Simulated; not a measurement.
MgF2 (rutile), relaxed and computed with several functionals (plane waves, PAW).

| functional | a (Å) | c (Å) | V (Å³/atom) | gap (eV) | B₀ by P(V) fit (GPa) |
|---|---|---|---|---|---|
| LDA | (withheld) | (withheld) | (withheld) | (withheld) | (withheld) |
| HSE06 | 4.640 | 3.055 | 10.96 | 9.40 | 99.6 |
| PBEsol | 4.639 | 3.062 | 10.99 | 6.89 | 97.2 |
| PBE | 4.698 | 3.093 | 11.38 | 6.83 | 90.4 |

Q: Some entries are withheld; supply them.

A: 
- LDA, a (Å): 4.556
- LDA, c (Å): 3.012
- LDA, V (Å³/atom): 10.42
- LDA, gap (eV): 7.09
- LDA, B₀ by P(V) fit (GPa): 112

All cells were relaxed under the symmetry of their starts (and spin orders); stability against distortions was not tested throughout.

Potentials: the later of the program's two PAW sets.

The program is a plane-wave DFT code.
